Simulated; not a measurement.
Data:

GaP:
```
CELL_PARAMETERS angstrom
      0.00000     2.71924     2.71924
      2.71924     0.00000     2.71924
      2.71924     2.71924     0.00000
ATOMIC_POSITIONS crystal
  P  0.75000 0.75000 0.75000
  Ga 0.00000 0.00000 0.00000
```

This is the PBEsol-relaxed structure.

Question: All from PBEsol (plane waves, PAW), unless another level is named. Predict the electronic dielectric constant ε∞ (DFPT).

Answer: 10.6.

Question: Give the Born charges (a third of the trace).

Answer: P -2.11, Ga +2.11 e.

Question: And the magnitude of the largest static electronic χ(2) component?

Answer: 110 pm/V.

Space group F-43m (zinc blende). Symmetry was held in the PBEsol relaxation. Scalar-relativistic: spin–orbit coupling is off unless named, which matters more the heavier the elements.

Potentials: the later of the program's two PAW sets.
